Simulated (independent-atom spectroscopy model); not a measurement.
Calculated thin-foil intensities (RBEB ionisation, xraylib yields and rates) for an ideal detector. Only a fixed set of main lines is modelled (Kα, Kβ; from Sc Lℓ, Lη, Lα, Lβ1-4,6,15, Lγ1-3; from Gd Mα and Mβ, which are rough), and Siegbahn partners within 80 eV are merged at their weighted mean. Lines under 0.5 % are left out. Conditions: 200 keV beam, spectrum up to 10 keV.

Q: Every element of the compound shows at least one peak. Which elements are present, and in what ratio?

```
energy (keV)  relative intensity
       0.525               100.0
       0.743                 6.6
       0.760                 1.7
       0.851                88.7
       0.868                24.4
       0.940                 4.7
       1.041                19.7
       7.472                95.0
       8.265                12.9
```

In this model the signal per atom, relative to the largest, is 0.526 for the peak at 0.525, 1.00 for the peak at 7.472, 0.725 for the peak at 1.041.

A: Na₂Ni₇O₁₄. Assignments: 0.525 O Kα1,2, 0.743 Ni Lℓ, 0.760 Ni Lη, 0.851 Ni Lα1,2, 0.868 Ni Lβ1, 0.940 Ni Lβ3,4, 1.041 Na Kα1,2, 7.472 Ni Kα1,2, 8.265 Ni Kβ1,3. Intensity over signal per atom gives O 100.0/0.526 ≈ 190, Ni 95.0/1.00 ≈ 95, Na 19.7/0.725 ≈ 27, in the ratio 14 : 7 : 2.
